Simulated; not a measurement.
An unnamed-code run. Input:

Unnamed-code input:
```yaml
crystal:
  lattice:
    - [3.106547989, 0.0, 0.0]
    - [-1.5532739945, 2.6903494766, 0.0]
    - [0.0, 0.0, 4.9781539846]
  atoms:
    - { symbol: Al, position: [0.6666666667, 0.3333333333, 0.4991967977] }
    - { symbol: Al, position: [0.3333333333, 0.6666666667, 0.9991967977] }
    - { symbol: N, position: [0.6666666667, 0.3333333333, 0.8808032023] }
    - { symbol: N, position: [0.3333333333, 0.6666666667, 0.3808032023] }
kpoints:
  mp_grid: { grid: [10, 10, 6] }
  band_path:
    path:
      - [[0.0, 0.0, 0.0], [0.5, 0.0, 0.0], [0.3333333333, 0.3333333333, 0.0], [0.0, 0.0, 0.0], [0.0, 0.0, 0.5], [0.5, 0.0, 0.5], [0.3333333333, 0.3333333333, 0.5], [0.0, 0.0, 0.5]]  # Γ-M-K-Γ-A-L-H-A
      - [[0.5, 0.0, 0.5], [0.5, 0.0, 0.0]]  # L-M
      - [[0.3333333333, 0.3333333333, 0.5], [0.3333333333, 0.3333333333, 0.0]]  # H-K
      - [VBM, CBM]
    npoints: 12
hamiltonian:
  xc: r2scan
  pseudopotentials: { paw: { folder: ./paw }, kind: paw }
scf:
  n_extra_bands: 8
  convergence: { dr2_threshold: 0.0000000001 }
  occupations: { method: fixed }
checkpoint: { write: static.run }
output:
  forces: true
  stress: true
  eigenvalues: true
  cutoff_correction: 700 eV
  dos:
    e_range: [-15.0, 12.0]
    de: 0.05
    nscf_kmesh: { grid: [15, 15, 9] }
    projected: { site_lists: { cell: [Al, N] } }
```

Output (shortened):

```
Pseudopotentials: kind: paw
Pseudopotential: Al, paw, valence charge 3
Pseudopotential: N, paw, valence charge 5
Functional definition: r2SCAN
Crystal: 4 atoms, lattice volume = 41.606 Å³
Basis set: ecut = 500 eV, 1087 PW (Γ), exchange–correlation on 96×96×160 points (64 copies of the dense FFT grid, shifted against one another)
Bands: 16, of which v1, the nominal top of the filled ones, is band 8 counted from 1 (7 counted from 0)
Symmetry: 12 space group operations
Space group: P63mc (ITA 186), of the structure as read, at distance tolerance 3.5e-5 Å
k-points: 56 of 600 (time reversal used)
PAW frozen core: Al, regenerated for the run's functional
PAW frozen core: N, regenerated for the run's functional
Initial density: superposition of atomic densities (chi_scale 0.1, normalization cell, long waves kept (reshape's long-wave potential 0.00 eV rms))
Initial wavefunctions: pseudopotential atomic-orbital guess
Eigensolver: davidson
Functional: x = r2scan, c = r2scan; τ floored in thin density (d = 2e-4 eV/Å³)
SCF iter   1: F=—  HF=-1859.030710 eV  |F-HF|=—  |Δ(HF+E_count)|=         —  Δρ=1.35e-1  dr2=9.34e0  dr2_τ=1.09e0  ethr=3.10e-3  ⟨swp⟩=4.8  Hψ=4229  notcnv=0  defer=213
all-band conjugate gradients solve this SCF's bands
preconditioner: auto → none
SCF iter   2: F=—  HF=-1857.016075 eV  |F-HF|=—  |Δ(HF+E_count)|=    2.01e0  Δρ=6.50e-2  dr2=8.69e-1  dr2_τ=4.08e-1  ethr=3.10e-3  ⟨swp⟩=2.9  Hψ=2215  notcnv=0  defer=327
SCF iter   3: F=—  HF=-1856.965065 eV  |F-HF|=—  |Δ(HF+E_count)|=   5.10e-2  Δρ=2.39e-2  dr2=1.29e-1  dr2_τ=7.41e-3  ethr=3.10e-3  ⟨swp⟩=2.6  Hψ=1642  notcnv=0  defer=332
SCF iter   4: F=—  HF=-1856.972745 eV  |F-HF|=—  |Δ(HF+E_count)|=   7.68e-3  Δρ=2.01e-3  dr2=1.49e-3  dr2_τ=7.77e-5  ethr=8.07e-4  ⟨swp⟩=2.8  Hψ=1320  notcnv=0  defer=332
SCF iter   5: F=—  HF=-1856.972476 eV  |F-HF|=—  |Δ(HF+E_count)|=   2.68e-4  Δρ=5.27e-4  dr2=1.35e-4  dr2_τ=3.16e-6  ethr=9.29e-6  ⟨swp⟩=2.8  Hψ=1232  notcnv=0  defer=336
SCF iter   6: F=—  HF=-1856.972441 eV  |F-HF|=—  |Δ(HF+E_count)|=   3.57e-5  Δρ=2.11e-5  dr2=1.31e-7  dr2_τ=1.35e-8  ethr=8.44e-7  ⟨swp⟩=2.3  Hψ=1082  notcnv=0  defer=158
SCF iter   7: F=—  HF=-1856.972442 eV  |F-HF|=—  |Δ(HF+E_count)|=   8.23e-7  Δρ=3.89e-6  dr2=4.61e-9  dr2_τ=3.29e-10  ethr=8.17e-10  ⟨swp⟩=2.2  Hψ=1298  notcnv=0  defer=149
SCF iter   8: F=—  HF=-1856.972442 eV  |F-HF|=—  |Δ(HF+E_count)|=   5.31e-9  Δρ=7.40e-7  dr2=2.05e-10  dr2_τ=1.23e-11  ethr=2.88e-11  ⟨swp⟩=2.0  Hψ=1185  notcnv=0  defer=149
SCF iter   9: F=-1856.972442 eV  HF=-1856.972442 eV  |F-HF|=1.59e-12  |Δ(HF+E_count)|=  4.89e-11  Δρ=6.49e-8  dr2=1.38e-12  dr2_τ=2.14e-13  ethr=1.00e-12  ⟨swp⟩=9.6  Hψ=5470  notcnv=0
SCF 1 converged in 9 iterations: F = -1856.972442 eV  dr2 = 1.38e-12
NSCF: frozen V_eff on 28 k-points
NSCF: frozen V_eff on 28 k-points
NSCF: frozen V_eff on 28 k-points
NSCF: frozen V_eff on 27 k-points
NSCF: frozen V_eff on 4 k-points
NSCF: frozen V_eff on 3 k-points
NSCF: frozen V_eff on 3 k-points
NSCF: frozen V_eff on 3 k-points
NSCF: frozen V_eff on 3 k-points
NSCF: frozen V_eff on 124 k-points
NSCF: frozen V_eff on 135 k-points
SCF converged after 9 iterations
Free energy (F): -1856.972442 eV
Harris-Foulkes:  -1856.972442 eV  (|F-HF|=1.59e-12)
Internal energy: -1856.972442 eV  (E = F + TS)
E sigma→0 (E₀):  -1856.972442 eV
Estimated correction to a cutoff of 700 eV: -0.004897 eV
Fermi energy:    6.923162 eV
--- Per-component energies (eV) ---
  E_band       = 23.044086
  E_kinetic    = 315.741356
  E_local      = -421.539708  (includes V_loc(G=0)·N_el)
  E_nonlocal   = 87.130102
  E_hartree    = 157.113184
  E_xc         = -192.671869
  E_vxc        = -235.884902  (∫ρ·V_xc dr)
  E_paw        = -1209.960024  (= ΣΔE_a)
  E_vpaw       = -49.210657  (= ΣTr[D̂ρ^β])
  E_aug_tail   = 0.000027  (compensation charges beyond the density's cutoff)
  E_vtau       = 12.581520  (kinetic-family band-sum trace: ∫τ·v_τ [+ j·A + Jᵃ·Aᵃ] dr)
  E_ewald      = -592.606165
  E_core_change = -0.179346  (= ΣΔE_core)
  E_smearing   =  0.000000  (= −TS)
  E_closure    =  0.000000  (closes the sum)
  Σ components = -1856.972442   (vs F -1856.972442, Δ=0.00e0)
  [band-id]    e_kinetic+e_local+e_nonlocal+2·e_hartree+e_vxc+e_vpaw+e_augmentation_tail+e_vtau = 23.044106   (vs E_band 23.044086, Δ=2.09e-5)
--- Forces (eV/Å), atoms counted from 1 ---
  atom   1  Al     0.00000000     0.00000000    -0.00141698
  atom   2  Al     0.00000000     0.00000000    -0.00141698
  atom   3  N      0.00000000     0.00000000     0.00146130
  atom   4  N      0.00000000     0.00000000     0.00146130
  max |Σ_I F_I| component: 8.86e-5 eV/Å
--- Stress (GPa, compression-positive) ---
        0.001365       0.000000       0.000000
        0.000000       0.001365       0.000000
        0.000000       0.000000       0.008834
  P = ⅓ Tr σ = 0.0039 GPa (0.039 kbar)
  The stress holds the Pulay correction. Without it, at fixed plane waves, as pw.x and ABINIT print it: P = -0.0353 GPa
  The stress includes an estimate of the error left by incomplete SCF convergence (largest component  0.0000 GPa …
--- Band table (eV; the first three rows and the last of 56) ---
  k-point 0: bands = ["-9.0572", "-6.9459", "0.8536", "6.0375", "6.0375", "6.6995", "6.6995", "6.9232", "11.7965", "14.4456", "18.5262", "18.9671", "18.9671", "21.0269", "21.0466", "21.0466"]
  k-point 1: bands = ["-8.9505", "-7.1440", "1.2225", "6.0795", "6.0795", "6.3246", "6.6527", "6.6527", "12.2916", "14.5048", "18.3421", "18.9277", "18.9277", "20.2419", "20.6261", "20.6261"]
  k-point 2: bands = ["-8.6422", "-7.6221", "2.2016", "5.0149", "6.1959", "6.1959", "6.5268", "6.5268", "13.2802", "14.5331", "18.0559", "18.9711", "18.9711", "19.0739", "19.8775", "19.8775"]
  k-point 55: bands = ["-6.5885", "-6.5885", "1.9587", "1.9587", "3.2213", "3.2213", "6.0823", "6.0823", "14.7283", "14.7283", "15.9732", "15.9732", "19.8924", "19.8924", "21.5090", "21.5090"]
  band table: 16 of 16 bands, residual norms ≤ 1.0e-3 eV
```

Cost: very roughly 40 core-seconds on shared cores.

Space group P6_3mc (wurtzite). Symmetry was held in the r²SCAN relaxation.

Potentials: the earlier of the program's two PAW sets. The files were generated under PBE; for other functionals the program regenerates the frozen cores, and for LDA and PBEsol the local potential too.

The unnamed code is a plane-wave DFT program.
